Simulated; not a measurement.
## Two-dimensional AuRh2, first-principles data

AuRh2:
```
CELL_PARAMETERS angstrom
      4.55824     0.00000     0.00000
     -2.27912     3.94755     0.00000
      0.00000     0.00000    26.00000
ATOMIC_POSITIONS crystal
  Au 0.00000 0.00000 0.50000
  Rh 0.33333 0.66667 0.50000
  Rh 0.66667 0.33333 0.50000
```
The run is spin-polarised; directions of the spins, atom by atom: 0 ↑ ↑.
Free-standing layer in the xy plane with vacuum along z and no interaction between images.

Method: PBE in a plane-wave PAW code. Lattice and atoms are relaxed at this level; other levels are named.

**Structure**

In-plane lattice: a = 4.558 Å
Distance between the outermost nuclei: 0.00 Å

**Electronic structure**

Electronic character: metallic
Work function: 5.71 eV

**Magnetism**

* **Magnetic order**: ferromagnetic
* **Net moment**: 0.71 μB per atom

Space group P6/mmm. The layer was typed in or built on a layer type; whether it exists free-standing was not checked. It is flat by the symmetry kept. Symmetry was held in the PBE relaxation; its stability against distortions is not shown here. Magnetic state: ferromagnetic, chosen from 4 collinear starts compared on coarse meshes (ties went to the first, and starts can fall back to one state), not a proven ground state. Other orbital occupations within this spin state were not tried. Spin–orbit coupling is left out wherever it is not named.

Potentials: the later of the program's two PAW sets.
